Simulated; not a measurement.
NbN4Si2 as a free-standing sheet: computed properties

NbN4Si2:
```
CELL_PARAMETERS angstrom
      2.94573     0.00000     0.00000
     -1.47286     2.55108     0.00000
      0.00000     0.00000    40.00000
ATOMIC_POSITIONS crystal
  N  0.33333 0.66667 0.41310
  Si 0.66667 0.33333 0.42512
  N  0.66667 0.33333 0.46852
  Nb 0.00000 0.00000 0.50000
  N  0.66667 0.33333 0.53148
  Si 0.66667 0.33333 0.57488
  N  0.33333 0.66667 0.58690
```
The run is spin-polarised; directions of the spins, atom by atom: 0 0 0 ↑ 0 0 0.
The layer is periodic in x and y and isolated along z.

Method: r²SCAN+D4 (plane waves, PAW). Lattice and atoms are relaxed at this level; other levels are named.

### Structure

In-plane lattice: a = 2.946 Å
Distance between the outermost nuclei: 6.95 Å

### Electronic structure

Electronic character: metallic
Work function: 5.35 eV

### Magnetism

- Magnetic order: ferromagnetic
- Net moment: 0.14 μB per atom

### Charges

- Bader charges = N -2.36 to -1.84, Si +3.16, Nb +2.06 e

Space group P-6m2 (MA2Z4 (prismatic core, outer Z over the empty site)-type). The layer was typed in or built on a layer type; whether it exists free-standing was not checked. The r²SCAN+D4 relaxation kept the symmetry of its start; its stability against distortions is not shown here. Magnetic state: ferromagnetic, the only order run, not a proven ground state. The cell computed holds one magnetic atom, so no antiferromagnetic order was within reach. Other orbital occupations within this spin state were not tried. No Hubbard U is applied.

Potentials: the later of the program's two PAW sets.
